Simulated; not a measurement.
## MgNb2O6 — field gradients at the nuclei


```cif
data_MgNb2O6
_symmetry_space_group_name_H-M 'Pbcn'
_symmetry_Int_Tables_number 60
_cell_length_a 14.1875
_cell_length_b 5.7001
_cell_length_c 5.0331
_cell_angle_alpha 90.000
_cell_angle_beta 90.000
_cell_angle_gamma 90.000
loop_
_atom_site_label
_atom_site_type_symbol
_atom_site_symmetry_multiplicity
_atom_site_Wyckoff_symbol
_atom_site_fract_x
_atom_site_fract_y
_atom_site_fract_z
Mg Mg 4 c 0.0000 0.1663 0.2500
Nb Nb 8 d 0.1596 0.3159 0.7509
O13 O 8 d 0.0950 0.3950 0.4279
O21 O 8 d 0.0794 0.1139 0.9104
O29 O 8 d 0.2556 0.1240 0.5788
```

One atom of each set is listed.

All values are calculated (DFT, r2SCAN, plane waves and PAW, scalar-relativistic, 500 eV cutoff, Γ-centred 2×4×5 k-points, Fermi–Dirac smearing 0.02 eV), not measured.

Conventions: |V_zz| ≥ |V_yy| ≥ |V_xx|, η = (V_xx − V_yy)/V_zz, C_Q = eQV_zz/h.

25Mg: I = 5/2, Q = 199.4 mb; Nb-93: I = 9/2, Q = -320.0 mb; ¹⁷O: I = 5/2, Q = -25.58 mb. Quadrupole moments are those of Pyykkö's year-2017 table.

```tsv
site	atoms	first shell	V_zz (10²¹ V/m²)	η	C_Q (MHz)
Mg	4	6 O at 2.07–2.11 Å	0.36	0.51	1.74
Nb	8	6 O at 1.81–2.30 Å	7.46	0.32	-57.8
O13	8	2 Nb at 1.92–2.09 Å, 1 Mg at 2.08 Å; also 1 Mg at 3.27 Å	-2.30	0.39	1.42
O21	8	1 Nb at 1.81 Å, 2 Mg at 2.07–2.11 Å	0.91	0.67	-0.562
O29	8	3 Nb at 1.95–2.30 Å; also 1 Nb at 3.30 Å	-3.30	0.61	2.04
```

Without spin–orbit coupling (the program notes it for Nb) the gradients can shift by some per cent, and by up to a factor of two, as the program warns.

Cost: the run behind this (36 atoms in its input) took 5.9 min of wall time on one thread of Arm Neoverse V1. Command: `dft run input.yaml --threads 1 --pin off --max-ram 3072MiB --backend cpu --events-out ev --progress --plain --runs-dir out`. The host was shared with other jobs. The program was a development build.
